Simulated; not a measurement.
In$_{2}$HgTe$_{4}$:
```xyz
7
Lattice="-3.1162 3.1162 6.1995 3.1162 -3.1162 6.1995 3.1162 3.1162 -6.1995" Properties=species:S:1:pos:R:3 pbc="T T T"
In     3.1162     0.0000     3.0997
In     0.0000     0.0000     6.1995
Hg     0.0000     0.0000     0.0000
Te     1.3817     4.4795     1.7331
Te     1.3633     1.7345     4.4663
Te     1.7345    -1.3633     7.9326
Te     1.7529     1.3817    -1.7331
```

Relaxed with PBEsol. Special points in fractions of this cell's reciprocal vectors: Γ (0.000, 0.000, 0.000); X (0.000, 0.000, 0.500); P (0.250, 0.250, 0.250); N (0.000, 0.500, 0.000); M (0.500, 0.500, -0.500); S (0.313, 0.687, -0.313); S0 (-0.313, 0.313, 0.313); R (-0.126, 0.126, 0.500); G (0.500, 0.500, -0.126).

Task: List the band energies nearest the valence-band maximum at these points for PBEsol (plane waves, PAW).

Result: In eV from the valence-band maximum; about four levels below and three above (degenerate sets whole), none deeper than 8.9 eV; points with the same levels are listed once.

```
k                        below           above
-  ---------------------------  --------------
Γ  -2.07 -2.07 -0.28 0.00 0.00  0.50 1.29 2.25
X      -0.92 -0.85 -0.73 -0.64  0.85 1.05 2.53
P      -1.01 -0.95 -0.81 -0.81  1.30 1.73 1.79
N      -1.57 -1.45 -1.12 -0.63  1.99 2.38 2.72
M      -1.36 -1.36 -1.12 -1.12  0.97 1.17 1.99
S      -1.66 -1.41 -0.94 -0.67  1.64 2.21 2.46
R      -1.14 -0.94 -0.89 -0.70  1.14 1.42 2.59
```

Space group I-4. The first step of the workflow began from a Materials Project structure, measured or hypothetical; the Crystallography Open Database files this formula in space group No. 82, but the cells were not matched. Its standing as an ambient phase is unchecked. The PBEsol relaxation kept the symmetry of its start; whether a distortion lowers the energy is not shown. Spin–orbit coupling is left out wherever it is not named.

Potentials: the later of the program's two PAW sets.
